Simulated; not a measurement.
Crystals of one structure type (rock salt), relaxed and computed with PBEsol (plane waves, PAW).

| crystal | a (Å) | gap (eV) | B₀ by P(V) fit (GPa) | ΔH_f (eV/atom) |
|---|---|---|---|---|
| TiN | [?] | [?] | [?] | [?] |
| TiO | 4.224 | none | 248 | -2.41 |
| GaN | 4.219 | 0.54 | 232 | -0.15 |
| YN | 4.856 | 0.07 | 171 | -1.84 |

Problem. What belongs in the gaps?

Solution. 
- TiN, a (Å): 4.204
- TiN, gap (eV): none
- TiN, B₀ by P(V) fit (GPa): 300
- TiN, ΔH_f (eV/atom): -1.92

Not the usual ambient phase: GaN, rock salt. Standing as an ambient phase not checked: TiO, rock salt. All cells were relaxed under the symmetry of their starts (and spin orders); stability against distortions was not tested throughout. Rows with no word on spin ran without spin polarisation. Spin–orbit coupling is left out wherever it is not named.

Potentials: the later of the program's two PAW sets.

Formation energies count from the lowest solids of the elements computed at the same level, not from gases.
